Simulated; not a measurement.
Co2N:
```cif
data_Co2N
_chemical_formula_sum 'N1 Co2'
_space_group_name_H-M_alt 'P 1'
_space_group_IT_number 1
_cell_length_a 2.76256
_cell_length_b 2.76256
_cell_length_c 4.06443
_cell_angle_alpha 90.000
_cell_angle_beta 90.000
_cell_angle_gamma 120.000
loop_
_space_group_symop_operation_xyz
  'x, y, z'
loop_
_atom_site_label
_atom_site_type_symbol
_atom_site_fract_x
_atom_site_fract_y
_atom_site_fract_z
_atom_site_occupancy
N1 N 0.00000 0.00000 0.00000 1
Co1 Co 0.33333 0.66667 0.24235 1
Co2 Co 0.66667 0.33333 0.75765 1
```

Relaxed with PBEsol.

### Question
Decompose the optical modes at the zone centre into irreducible representations, and say which are infrared and Raman allowed.

### Answer
Point group -3m: Γ_opt = A1g + A2u + Eg + Eu. Infrared: A2u, Eu. Raman: A1g, Eg.

### Question
Assign frequencies (DFPT, the unnamed program at the PBEsol level (PAW)).

### Answer
Eg 154, A1g 315, Eu 463, A2u 465 cm⁻¹.

Space group P-3m1 (anti-CdI2 type). A made-up cell: these elements were put on the sites of a structure type; neither database checked (COD, Materials Project) lists it. COD files the formula under space group No. 58. Whether it is the stable phase at ambient conditions was not checked. Symmetry was held in the PBEsol relaxation; its stability against distortions is not shown here. The workflow began spin-polarised and lost its moments. As this level gives no gap, phonon frequencies hold no LO–TO term and depend on the k-mesh and smearing (Fermi–Dirac, 0.1 eV here).

Potentials: the earlier of the program's two PAW sets. The files were generated under PBE; for other functionals the program regenerates the frozen cores, and for LDA and PBEsol the local potential too.
